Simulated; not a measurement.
MgTe:
```cif
data_Mg2Te2
_chemical_formula_sum 'Mg2 Te2'
_space_group_name_H-M_alt 'P63/mmc'
_space_group_IT_number 194
_space_group_name_Hall '-P 6c 2c'
_cell_length_a 4.23232
_cell_length_b 4.23232
_cell_length_c 6.88185
_cell_angle_alpha 90.000
_cell_angle_beta 90.000
_cell_angle_gamma 120.000
loop_
_atom_site_label
_atom_site_type_symbol
_atom_site_symmetry_multiplicity
_atom_site_Wyckoff_symbol
_atom_site_fract_x
_atom_site_fract_y
_atom_site_fract_z
_atom_site_occupancy
Mg1 Mg 2 a 0.00000 0.00000 0.00000 1
Te1 Te 2 c 0.33333 0.66667 0.25000 1
```

Relaxed at zero pressure with plane-wave PAW PBE.

Problem. The volume is lowered by 9 % and shape and atoms relax at that volume. What pressure results, and how do the axes share the change?

Solution. 5.3 GPa; a -3.2 %, b -3.2 %, c -2.9 %; the energy rises by 37 meV/atom.

Problem. Give the new structure.

Solution. 
Space group P6₃/mmc (No. 194); a = b = 4.0977 Å, c = 6.6807 Å, α = β = 90.00°, γ = 120.00°

```
atom  site  symmetry       x       y       z
----  ----  --------  ------  ------  ------
Mg      2a      -3m.  0.0000  0.0000  0.0000
Te      2c      -6m2  0.3333  0.6667  0.2500
```

The phase is kept; no other phase was compared at this pressure.

Space group P6_3/mmc (NiAs type). A made-up cell: these elements were put on the sites of a structure type; the Crystallography Open Database copy checked does not list it. COD files the formula under space group No. 186, so this cell is another polymorph or a model. Its standing as an ambient phase is unchecked. The PBE relaxation kept the symmetry of its start; whether a distortion lowers the energy is not shown. Scalar-relativistic: spin–orbit coupling is off unless named, which matters more the heavier the elements.

Potentials: the later of the program's two PAW sets.
